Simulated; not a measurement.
Problem. Each is relaxed and computed with plane-wave PAW r²SCAN. Which alone has a direct gap?
A) MgS, rock salt
B) KPrS2, R-3m (Pr on 3b, K on 3a, S on 6c)
C) PbS, rock salt
D) NaCrS2O8, C2/m (Pearson symbol mS24)

Solution. C, PbS, rock salt. PbS: gap 0.69 eV (direct); MgS: gap 3.46 eV (indirect); NaCrS2O8: gap 2.62 eV (indirect); KPrS2: gap 0.99 eV (indirect). The 4f shell is in the valence, and the state reached may lie above the lowest one. Spin orders computed, not proven ground states: NaCrS2O8, C2/m (Pearson symbol mS24) ferromagnetic; KPrS2, R-3m (Pr on 3b, K on 3a, S on 6c) ferromagnetic. Standing as an ambient phase not checked: NaCrS2O8, C2/m (Pearson symbol mS24); KPrS2, R-3m (Pr on 3b, K on 3a, S on 6c). All cells were relaxed under the symmetry of their starts (and spin orders); stability against distortions was not tested throughout. No Hubbard U is applied. Scalar-relativistic: spin–orbit coupling is off unless named, which matters more the heavier the elements.

Potentials: the later of the program's two PAW sets.
